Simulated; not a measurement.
## MgO with Cd replacing Mg: do the settings matter for the field gradients?

This input was run with an electronic-structure code:

```yaml
crystal:
  lattice:
    - [0.0, 6.3255, 6.3255]
    - [6.3255, 0.0, 6.3255]
    - [6.3255, 6.3255, 0.0]
  atoms:
    - { symbol: Cd, position: [0.0, 0.0, 0.0] }
    - { symbol: Mg, position: [0.0, 0.0, 0.3333333333] }
    - { symbol: Mg, position: [0.0, 0.0, 0.6666666667] }
    - { symbol: Mg, position: [0.0, 0.3333333333, 0.0] }
    - { symbol: Mg, position: [0.0, 0.3333333333, 0.3333333333] }
    - { symbol: Mg, position: [0.0, 0.3333333333, 0.6666666667] }
    - { symbol: Mg, position: [0.0, 0.6666666667, 0.0] }
    - { symbol: Mg, position: [0.0, 0.6666666667, 0.3333333333] }
    - { symbol: Mg, position: [0.0, 0.6666666667, 0.6666666667] }
    - { symbol: Mg, position: [0.3333333333, 0.0, 0.0] }
    - { symbol: Mg, position: [0.3333333333, 0.0, 0.3333333333] }
    - { symbol: Mg, position: [0.3333333333, 0.0, 0.6666666667] }
    - { symbol: Mg, position: [0.3333333333, 0.3333333333, 0.0] }
    - { symbol: Mg, position: [0.3333333333, 0.3333333333, 0.3333333333] }
    - { symbol: Mg, position: [0.3333333333, 0.3333333333, 0.6666666667] }
    - { symbol: Mg, position: [0.3333333333, 0.6666666667, 0.0] }
    - { symbol: Mg, position: [0.3333333333, 0.6666666667, 0.3333333333] }
    - { symbol: Mg, position: [0.3333333333, 0.6666666667, 0.6666666667] }
    - { symbol: Mg, position: [0.6666666667, 0.0, 0.0] }
    - { symbol: Mg, position: [0.6666666667, 0.0, 0.3333333333] }
    - { symbol: Mg, position: [0.6666666667, 0.0, 0.6666666667] }
    - { symbol: Mg, position: [0.6666666667, 0.3333333333, 0.0] }
    - { symbol: Mg, position: [0.6666666667, 0.3333333333, 0.3333333333] }
    - { symbol: Mg, position: [0.6666666667, 0.3333333333, 0.6666666667] }
    - { symbol: Mg, position: [0.6666666667, 0.6666666667, 0.0] }
    - { symbol: Mg, position: [0.6666666667, 0.6666666667, 0.3333333333] }
    - { symbol: Mg, position: [0.6666666667, 0.6666666667, 0.6666666667] }
    - { symbol: O, position: [0.1666666667, 0.1666666667, 0.1666666667] }
    - { symbol: O, position: [0.1666666667, 0.1666666667, 0.5] }
    - { symbol: O, position: [0.1666666667, 0.1666666667, 0.8333333333] }
    - { symbol: O, position: [0.1666666667, 0.5, 0.1666666667] }
    - { symbol: O, position: [0.1666666667, 0.5, 0.5] }
    - { symbol: O, position: [0.1666666667, 0.5, 0.8333333333] }
    - { symbol: O, position: [0.1666666667, 0.8333333333, 0.1666666667] }
    - { symbol: O, position: [0.1666666667, 0.8333333333, 0.5] }
    - { symbol: O, position: [0.1666666667, 0.8333333333, 0.8333333333] }
    - { symbol: O, position: [0.5, 0.1666666667, 0.1666666667] }
    - { symbol: O, position: [0.5, 0.1666666667, 0.5] }
    - { symbol: O, position: [0.5, 0.1666666667, 0.8333333333] }
    - { symbol: O, position: [0.5, 0.5, 0.1666666667] }
    - { symbol: O, position: [0.5, 0.5, 0.5] }
    - { symbol: O, position: [0.5, 0.5, 0.8333333333] }
    - { symbol: O, position: [0.5, 0.8333333333, 0.1666666667] }
    - { symbol: O, position: [0.5, 0.8333333333, 0.5] }
    - { symbol: O, position: [0.5, 0.8333333333, 0.8333333333] }
    - { symbol: O, position: [0.8333333333, 0.1666666667, 0.1666666667] }
    - { symbol: O, position: [0.8333333333, 0.1666666667, 0.5] }
    - { symbol: O, position: [0.8333333333, 0.1666666667, 0.8333333333] }
    - { symbol: O, position: [0.8333333333, 0.5, 0.1666666667] }
    - { symbol: O, position: [0.8333333333, 0.5, 0.5] }
    - { symbol: O, position: [0.8333333333, 0.5, 0.8333333333] }
    - { symbol: O, position: [0.8333333333, 0.8333333333, 0.1666666667] }
    - { symbol: O, position: [0.8333333333, 0.8333333333, 0.5] }
    - { symbol: O, position: [0.8333333333, 0.8333333333, 0.8333333333] }
kpoints:
  mp_grid: { grid: [3, 3, 3] }
scf:
  occupations: { method: fermi_dirac, width: 0.01 }
hamiltonian:
  xc: lda
  pseudopotentials: { kind: paw }
output:
  forces: true
  stress: true
  populations: true
  efg:
    quadrupole_moments_barn: { Mg: 0.1994, O: -0.02558 }
    contact_densities: true
```

```sh
dft run input.yaml --threads 1 --pin off --max-ram 3072MiB --backend cpu --events-out ev --progress --plain --runs-dir out
```

It converged. Of its output the block on the nuclei alone is shown, without the SCF iterations, energies, forces and stress (one atom of each set):

```
--- PAW observables at the nuclei: V_zz in 10²¹ V/m², potentials from the cell's mean, atoms counted from 1 ---
  atom   1  Cd V_zz =    +0.000000   η = 0.0000   by run symmetry: forbidden
            electrostatic potential = -7707.533006 V   contact ρ = 1031683.908145 e/Å³
  atom   2  Mg V_zz =    +0.044833   η = 0.0157   by run symmetry: allowed   C_q = +0.2162 MHz
            electrostatic potential = -1104.276360 V   contact ρ = 7713.609225 e/Å³
  atom   5  Mg V_zz =    +0.002776   η = 0.0000   by run symmetry: allowed   C_q = +0.0134 MHz
            electrostatic potential = -1104.295917 V   contact ρ = 7713.582469 e/Å³
  atom  15  Mg V_zz =    -0.038063   η = 0.0000   by run symmetry: allowed   C_q = -0.1835 MHz
            electrostatic potential = -1104.328259 V   contact ρ = 7713.626267 e/Å³
  atom  28  O  V_zz =    +0.077482   η = 0.0000   by run symmetry: allowed   C_q = -0.0479 MHz
            electrostatic potential = -624.126871 V   contact ρ = 2122.773730 e/Å³
  atom  30  O  V_zz =    +0.573484   η = 0.0000   by run symmetry: allowed   C_q = -0.3547 MHz
            electrostatic potential = -624.219051 V   contact ρ = 2123.224581 e/Å³
  atom  32  O  V_zz =    -0.026238   η = 0.3553   by run symmetry: allowed   C_q = +0.0162 MHz
            electrostatic potential = -624.152745 V   contact ρ = 2122.781203 e/Å³
  atom  41  O  V_zz =    +0.000000   η = 0.0000   by run symmetry: forbidden   C_q = -0.0000 MHz
            electrostatic potential = -624.154980 V   contact ρ = 2122.771168 e/Å³
```

Task: Can these gradients be trusted, and how do they compare with a run on standard settings?

Result: As results of these settings, within the limits told below. Against the standard input the change is `hamiltonian.xc`: pbe → lda. A site carries the number of its first atom; V_zz in 10²¹ V/m².

| site | V_zz standard | η standard | V_zz here | η here |
| --- | --- | --- | --- | --- |
| Cd | 0.00 | – | 0.00 | – |
| Mg2 | 0.047 | 0.14 | 0.045 | 0.02 |
| Mg15 | -0.042 | 0.00 | -0.038 | 0.00 |
| O28 | 0.079 | 0.00 | 0.077 | 0.00 |
| O30 | 0.53 | 0.00 | 0.57 | 0.00 |
| O32 | -0.026 | 0.39 | -0.026 | 0.36 |

The largest change of V_zz is on O30, from 0.53 to 0.57. In per cent, |V_zz| changes by +8 on O (all sites that start above 0.5). Other sites with |V_zz| of 0.02 or less aren't listed. Its pressure is -3 GPa, against 8 GPa in the reference run. SCF iterations: 7 and 8.

On the reference run: The defect repeats with the cell of 54 atoms, so it feels its images: sites between two images don't show the values beside a lone defect, and zeros or small values of η there can come from the images' arrangement. Without spin–orbit coupling (the program notes it for Cd) the gradients can shift by some per cent, and by up to a factor of two, as the program warns. The cell keeps the host's lattice, where the PBE pressure is 8 GPa. The neighbours have not yet relaxed around the defect (largest force 2.6 eV/Å), so a real crystal will differ.

Of two timed runs behind this (inputs of 54 atoms), the shorter needed 3.6 min of wall time and the longer 4.6 min, on one thread of AMD EPYC 7571. The machines were shared, and the program was a development build.
